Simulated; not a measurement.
TiPt₃:
```
CELL_PARAMETERS angstrom
      3.89940     0.00000     0.00000
      0.00000     3.89940     0.00000
      0.00000     0.00000     3.89940
ATOMIC_POSITIONS crystal
  Ti 0.00000 0.00000 0.00000
  Pt 0.00000 0.50000 0.50000
  Pt 0.50000 0.00000 0.50000
  Pt 0.50000 0.50000 0.00000
```

Relaxed with DFT-PBEsol with PAW potentials. Indices refer to the conventional cell of Pm-3m, a = b = c = 3.8994 Å, α = β = γ = 90.00°.

**Question.** Simulate the powder diffraction pattern (Co Kα, λ = 1.79026 Å; lines above 1 %) up to 2θ = 90°.

**Answer.** Simulated powder pattern, Co Kα, λ = 1.79026 Å (kinematic, ideal powder, no thermal factors, no anomalous dispersion; the 30 strongest lines at most, above 1 %, up to 2θ = 90°):

```
2θ (°)  d (Å)  I/Imax (%)          hkl
------  -----  ----------  -----------
26.54   3.899          17        (100)
37.89   2.757          14        (110)
46.86   2.251         100        (111)
54.66   1.950          48        (200)
61.77   1.744         7.8        (210)
68.43   1.592         5.9        (211)
80.98   1.379          33        (220)
87.05   1.300         4.3  (221)+(300)
```

Symmetry was held in the PBEsol relaxation; of distortions, only those at the zone centre were tested. No spin polarisation was allowed. Spin–orbit coupling is left out wherever it is not named.

Potentials: the later of the program's two PAW sets.
